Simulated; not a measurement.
ZnInGaO$_{4}$ in space group R3m (No. 160; Pearson symbol hR7), an ordered model of a crystal whose Ga and Zn really share one site at random, at seven volumes, r²SCAN in a plane-wave PAW code, shape and atoms relaxed at each. One row is withheld.

```tsv
V (Å³/atom)	P (GPa)	gap on the k-mesh (eV)
10.597	21.00	2.14
10.946	12.82	2.01
11.296	5.88	1.89
11.645	0.00	1.77
11.994	?	?
12.344	-9.23	1.54
12.693	-12.82	1.44
```

Q: Fit the shown pressures and predict the withheld one.

A: P = (3/2)B₀(x^(7/2) − x^(5/2))[1 + (3/4)(B′ − 4)(x − 1)] with x = (V₀/V)^(2/3). Least squares on the six rows gives V₀ = 11.645 Å³/atom, B₀ = 180 GPa, B′ = 4.46. At V = 11.994, x = 0.9805 and P = -4.98 GPa. The run itself gave -5.00 GPa.

Q: Do the same for the gap.

A: A parabola in y = ln(V/V₀) gives E_g = 1.77 + (-3.9)y + (0)y² eV; at y = 0.0295 that is 1.65 eV. The run gave 1.65 eV.

The r²SCAN relaxation kept the symmetry of its start. Spin–orbit coupling is left out wherever it is not named.

Potentials: the later of the program's two PAW sets.
